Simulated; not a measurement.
The relaxed structure here is a generated cell of ZnCu2SnSe4: the first start was made by a random draw of sites in a space group, and the end was not matched to a known phase here, so it may be hypothetical. Known forms of ZnCu2SnSe4 include space group No. 82.

A relaxed structure of ZnCu$_{2}$SnSe$_{4}$. Space group R3m (No. 160). Method: PBEsol (plane waves to 420 eV, PAW, scalar-relativistic).

```cif
data_Cu6Se12Sn3Zn3
_chemical_formula_sum 'Cu6 Se12 Sn3 Zn3'
_space_group_name_H-M_alt 'R3m :H'
_space_group_IT_number 160
_space_group_name_Hall 'R 3 -2"'
_cell_length_a 7.10182
_cell_length_b 7.10182
_cell_length_c 13.51760
_cell_angle_alpha 90.000
_cell_angle_beta 90.000
_cell_angle_gamma 120.000
loop_
_atom_site_label
_atom_site_type_symbol
_atom_site_symmetry_multiplicity
_atom_site_Wyckoff_symbol
_atom_site_fract_x
_atom_site_fract_y
_atom_site_fract_z
_atom_site_occupancy
Cu1 Cu 3 a 0.00000 0.00000 0.73064 1
Cu2 Cu 3 a 0.00000 0.00000 0.23403 1
Se1 Se 9 b 0.16863 0.33726 0.31176 1
Se2 Se 3 a 0.00000 0.00000 0.06863 1
Sn1 Sn 3 a 0.00000 0.00000 0.50697 1
Zn1 Zn 3 a 0.00000 0.00000 0.90018 1
```
(The calculation used a cell of 8 atoms; values per cell refer to that cell.)

```json
{
 "volume_per_atom": "24.60 Å³",
 "density": "5.29 g/cm³",
 "band_gap": "no gap (metallic)",
 "Density of states at the Fermi level": "about 0.67 states/eV/atom (0.05 eV Fermi–Dirac broadening, 9×9×9 k-mesh)",
 "shortest_distances": "Cu–Se 2.24 Å; Se–Zn 2.28 Å; Cu–Zn 2.29 Å; Se–Sn 2.76 Å",
 "k-mesh": "9×9×9"
}
```

Band energies at high-symmetry points (eV from the Fermi level; labels of this space group; no spin-orbit coupling), from −5 eV up to 5.0 eV:

| point | energies |
|---|---|
| Γ | -4.52 -4.52 -4.31 -4.10 -4.10 -3.84 -3.06 -2.99 -2.99 -2.83 -2.83 -2.35 -2.35 -1.98 -1.98 -1.85 -1.29 -1.09 -1.09 -0.22 0.62 0.62 3.14 3.14 3.36 4.73 4.73 |
| T | -4.36 -4.36 -4.20 -3.78 -3.78 -3.30 -3.30 -3.24 -2.80 -2.80 -2.66 -2.66 -2.26 -1.48 -1.48 -1.13 -0.11 -0.10 -0.10 0.40 0.40 0.96 1.62 1.62 1.87 4.13 |
| H2 | -4.63 -4.39 -4.28 -3.68 -3.53 -3.39 -3.33 -3.23 -2.94 -2.89 -2.58 -2.48 -2.22 -1.92 -1.66 -1.29 -0.76 -0.39 -0.36 -0.15 0.09 0.50 1.87 2.74 3.26 3.85 4.65 |
| H0 | -4.63 -4.39 -4.28 -3.68 -3.53 -3.39 -3.33 -3.23 -2.94 -2.89 -2.58 -2.48 -2.22 -1.92 -1.66 -1.29 -0.76 -0.39 -0.36 -0.15 0.09 0.50 1.87 2.74 3.26 3.85 4.65 |
| L | -4.81 -4.37 -4.27 -3.98 -3.85 -3.46 -3.45 -3.13 -2.89 -2.81 -2.70 -2.41 -2.40 -2.10 -1.78 -1.46 -1.21 -0.74 -0.72 -0.28 0.15 0.34 2.17 3.42 3.73 4.01 |
| S0 | -4.53 -4.26 -4.02 -3.45 -3.37 -3.33 -3.28 -2.99 -2.90 -2.77 -2.23 -1.88 -1.79 -1.67 -1.45 -0.98 -0.86 -0.62 -0.28 0.13 0.43 2.22 2.33 3.62 3.99 4.52 |
| S2 | -4.53 -4.26 -4.02 -3.45 -3.37 -3.33 -3.28 -2.99 -2.90 -2.77 -2.23 -1.88 -1.79 -1.67 -1.45 -0.98 -0.86 -0.62 -0.28 0.13 0.43 2.22 2.33 3.62 3.99 4.52 |
| F | -4.94 -4.53 -4.28 -3.99 -3.48 -3.41 -3.36 -3.26 -3.00 -2.85 -2.74 -2.16 -1.94 -1.67 -1.64 -1.41 -1.02 -0.82 -0.74 0.05 0.35 0.63 1.91 1.93 3.61 3.77 4.47 |

No spin polarisation in the result.

The run could not lose the symmetry of its start: the end is stationary, and may be a saddle point rather than a minimum.
